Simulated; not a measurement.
AlB₂:
```
AlB2
1.0
    2.99786     0.00000     0.00000
   -1.49893     2.59622     0.00000
    0.00000     0.00000     3.26382
Al B
1 2
Direct
  0.00000   0.00000   0.00000
  0.66667   0.33333   0.50000
  0.33333   0.66667   0.50000
```

Relaxed with PBEsol. Special points in fractions of this cell's reciprocal vectors: Γ (0.000, 0.000, 0.000); M (0.500, 0.000, 0.000); K (0.333, 0.333, 0.000); A (0.000, 0.000, 0.500); L (0.500, 0.000, 0.500); H (0.333, 0.333, 0.500).

**Question.** List the band energies nearest the Fermi level at these points for DFT-PBEsol with PAW potentials.

**Answer.** In eV from the Fermi level; about four levels below and three above (degenerate sets whole), none deeper than 8.9 eV; … stands for higher levels left out; points with the same levels are listed once.

| k | below | above |
|---|---|---|
| Γ | -5.33 -1.71 -1.71 -0.79 | 3.27 3.27 6.89 |
| M | -4.78 -1.56 | 0.93 1.19 3.21 |
| K | – | 0.15 0.15 4.10 4.10 |
| A | -1.05 -1.05 | 4.38 4.38 6.33 |
| L | -7.07 -5.23 -4.09 | 3.61 4.68 4.70 |
| H | -8.29 -5.37 -5.37 -1.73 | 8.83 … |

Space group P6/mmm. The cell was relaxed with PBEsol under the symmetry of its start; of distortions, only those at the zone centre were tested.

Potentials: the later of the program's two PAW sets.
